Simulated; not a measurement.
CsPH₂O₄:
```cif
data_H4Cs2O8P2
_chemical_formula_sum 'Cs2 H4 P2 O8'
_space_group_name_H-M_alt 'P21'
_space_group_IT_number 4
_space_group_name_Hall 'P 2yb'
_cell_length_a 4.88976
_cell_length_b 6.27652
_cell_length_c 7.84880
_cell_angle_alpha 90.000
_cell_angle_beta 105.131
_cell_angle_gamma 90.000
loop_
_space_group_symop_operation_xyz
  'x, y, z'
  '-x, y+1/2, -z'
loop_
_atom_site_label
_atom_site_type_symbol
_atom_site_symmetry_multiplicity
_atom_site_Wyckoff_symbol
_atom_site_fract_x
_atom_site_fract_y
_atom_site_fract_z
_atom_site_occupancy
Cs1 Cs 2 a 0.27580 0.21928 0.73310 1
H1 H 2 a 0.02810 0.98000 0.01945 1
H2 H 2 a 0.67576 0.22495 0.34827 1
P1 P 2 a 0.20093 0.22901 0.23561 1
O1 O 2 a 0.20817 0.01745 0.12804 1
O2 O 2 a 0.19904 0.42453 0.11845 1
O3 O 2 a 0.03384 0.72459 0.67096 1
O4 O 2 a 0.48786 0.22370 0.38568 1
```

Relaxed at zero pressure with plane-wave PAW PBEsol.

**Question.** The volume is lowered by 3 % and shape and atoms relax at that volume. What pressure results, and how do the axes share the change?

**Answer.** 0.7 GPa; a -0.4 %, b -1.3 %, c -1.1 %; the energy rises by 1 meV/atom.

**Question.** The gap sampled on the k-mesh is 5.28 eV before. And after?

**Answer.** 5.40 eV.

**Question.** Give the new structure.

**Answer.** 
Space group P2₁ (No. 4); a = 4.8707 Å, b = 6.1949 Å, c = 7.7607 Å, α = γ = 90.00°, β = 105.58°

```
atom  site  symmetry       x       y       z
----  ----  --------  ------  ------  ------
Cs      2a         1  0.2710  0.2200  0.7353
H       2a         1  0.0268  0.9794  0.0178
H       2a         1  0.6824  0.2247  0.3527
P       2a         1  0.2060  0.2288  0.2377
O       2a         1  0.2117  0.0158  0.1277
O       2a         1  0.2036  0.4275  0.1197
O       2a         1  0.0306  0.7241  0.6695
O       2a         1  0.4942  0.2232  0.3907
```

The phase is kept; no other phase was compared at this pressure.

Space group P2_1. The first step of the workflow began from a Materials Project structure, measured or hypothetical; the Crystallography Open Database files this formula in space group No. 4, but the cells were not matched. Whether it is the stable phase at ambient conditions was not checked. Symmetry was held in the PBEsol relaxation; of distortions, only those at the zone centre were tested. Scalar-relativistic: spin–orbit coupling is off unless named, which matters more the heavier the elements.

Potentials: the later of the program's two PAW sets.
